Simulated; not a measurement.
An input:

Input:
```yaml
crystal:
  lattice:
    - [2.9334004679, 0.0, 0.0]
    - [-1.4667002339, 2.5403993247, 0.0]
    - [0.0, 0.0, 7.5598]
  atoms:
    - { symbol: W, position: [0.3333333333, 0.6666666667, 0.6994] }
    - { symbol: W, position: [0.3333333333, 0.6666666667, 0.3006] }
    - { symbol: Al, position: [0.0, 0.0, 0.0] }
    - { symbol: B, position: [0.0, 0.0, 0.5] }
    - { symbol: B, position: [0.6666666667, 0.3333333333, 0.5] }
kpoints:
  mp_grid: { grid: [9, 9, 3] }
basis: { xc_grid: 2 }
hamiltonian:
  xc: pbe
  pseudopotentials: { paw: { folder: ./paw }, kind: paw }
scf:
  occupations: { method: gaussian, width: 0.05 }
relax:
  f_tol: 0.02
  max_steps: 150
  cell: {}
output: { eigenvalues: true }
```

How many symmetry operations and irreducible k-points will the run report?

12 operations, 24 of 243 k-points.

With a cutoff of 420 eV, how many plane waves at Γ?

1081.

It took about 23 core-seconds (a rough figure) on shared server cores.

Space group P-6m2. The start of the workflow was typed in or built on a structure type; neither database checked (COD, Materials Project) lists it. Its standing as an ambient phase is unchecked. The PBE relaxation kept the symmetry of its start; whether a distortion lowers the energy is not shown. No spin polarisation was allowed. Scalar-relativistic: spin–orbit coupling is off unless named, which matters more the heavier the elements.

Potentials: the earlier of the program's two PAW sets.

The program is a plane-wave DFT code.
